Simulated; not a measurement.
With PBEsol in a plane-wave PAW code, SiGe$_{3}$ in the tetragonal phase (P-4m2; Si on 1a, Ge on 2g, Ge on 1c) relaxes to a = 3.967 Å, c = 5.594 Å. Si has 4 nearest neighbours from 2.41 Å (tetrahedral); Ge on 2g has 4 nearest neighbours from 2.41 Å (tetrahedral); Ge on 1c has 4 nearest neighbours from 2.45 Å (tetrahedral). Its formation energy from the elements is 0.013 eV/atom, with no fitted shifts.

The Kohn–Sham gap is 0.22 eV (indirect). The valence maximum lies at Γ and the conduction minimum at R (2 equivalent valleys). HSE06 on the same cell gives 0.94 eV. Gap from PBEsol with spin–orbit coupling: 0.14 eV. The electron mass is 0.069, 0.099, 0.20 mₑ (principal values).

An equation-of-state fit gives a bulk modulus of 74.0 GPa. The relaxed-ion elastic constants in GPa are C11 = 154, C12 = 22.3, C13 = 48.5, C33 = 126, C44 = 64.9, C66 = 39.7. The elastic constants imply a Debye temperature near 398 K. Perturbation theory gives ε∞ = 17.7 (xx = yy), 17.5 (zz). Born charges are Si -0.01, Ge -0.08 to +0.17 e. Without the LO–TO term the highest mode at Γ lies at 48.7 meV.

The start of the workflow was typed in or built on a structure type; neither database checked (COD, Materials Project) lists it. Its standing as an ambient phase is unchecked. Symmetry was held in the PBEsol relaxation; its stability against distortions is not shown here. The references are the lowest solids computed at this level, not always the standard phases. Spin–orbit coupling is left out wherever it is not named.

Potentials: the earlier of the program's two PAW sets. The files were generated under PBE; for other functionals the program regenerates the frozen cores, and for LDA and PBEsol the local potential too.
